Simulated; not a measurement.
BeS (rock salt, Fm-3m) at seven volumes, PBE (plane waves, PAW), scaled uniformly. One row is withheld.

| V (Å³/atom) | P (GPa) |
|---|---|
| 11.284 | 12.13 |
| 11.656 | 7.48 |
| 12.028 | 3.47 |
| 12.400 | 0.00 |
| 12.772 | -3.01 |
| 13.144 | ? |
| 13.516 | -7.85 |

Q: Fit the shown pressures and predict the withheld one.

A: P = (3/2)B₀(x^(7/2) − x^(5/2))[1 + (3/4)(B′ − 4)(x − 1)] with x = (V₀/V)^(2/3). Least squares on the six rows gives V₀ = 12.400 Å³/atom, B₀ = 107 GPa, B′ = 3.83. At V = 13.144, x = 0.9619 and P = -5.58 GPa. The run itself gave -5.60 GPa.

The start of the workflow was typed in or built on a structure type; neither database checked (COD, Materials Project) lists it. COD files the formula under space group No. 216, so this cell is another polymorph or a model. Its standing as an ambient phase is unchecked. Symmetry was held in the PBE relaxation; its stability against distortions is not shown here.

Potentials: the earlier of the program's two PAW sets.
